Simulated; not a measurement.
**Notes on Cr3Ru**

```yaml
crystal:
  lattice:
    - [4.73128, 0.00000, 0.00000]
    - [0.00000, 4.73128, 0.00000]
    - [0.00000, 0.00000, 4.73128]
  atoms:
    - { symbol: Cr, position: [0.25000, 0.00000, 0.50000] }
    - { symbol: Cr, position: [0.50000, 0.75000, 0.00000] }
    - { symbol: Cr, position: [0.75000, 0.00000, 0.50000] }
    - { symbol: Cr, position: [0.50000, 0.25000, 0.00000] }
    - { symbol: Cr, position: [0.00000, 0.50000, 0.75000] }
    - { symbol: Cr, position: [0.00000, 0.50000, 0.25000] }
    - { symbol: Ru, position: [0.00000, 0.00000, 0.00000] }
    - { symbol: Ru, position: [0.50000, 0.50000, 0.50000] }
```

Level: PBE, no spin polarisation; 420 eV; 7×7×7 Γ-centred mesh; fermi-dirac occupations (width 0.1 eV); the program, fixed geometry.

Question: What does the stress say?

Answer: The pressure is -15.3 GPa (compression positive), so with the atoms held at these fractions the cell would first shrink.

Question: Which element gives electrons and which takes them?

Answer: Bader charges in e: Cr +0.40, Ru -1.19. In the mean Cr gives up most and Ru takes most.

Question: What happens at the Fermi level?

Answer: It is a metal, with about 11 states/eV a cell as the mean within 0.25 eV of the Fermi level, mostly Cr d (79 %) and Ru d (18 %).

Question: Describe some of the short contacts.

Answer: Cr–Cr at 2.37 Å: least valence density 0.45 e/Å³ and ELF 0.27 there. Cr–Ru at 2.64 Å: least valence density 0.35 e/Å³ and ELF 0.32 there. Both are smooth PAW fields, read partly inside the augmentation spheres.

Question: Is it stable against the elements?

Answer: 0.13 eV an atom against the elements' usual phases (free molecules for gases, crystals otherwise, with no correction for O₂ or N₂), so at this geometry it isn't bound against them. Relaxing would lower it.

Origin: a known structure type with other elements, at an estimated volume, so it need not be a known compound. Caveats: no spin polarisation, so a magnetic state may lie lower; atoms or cell far from equilibrium.

Timing: the run behind this (8 atoms in its input) needed 68 s on one thread (processor not recorded). The program was a development build.
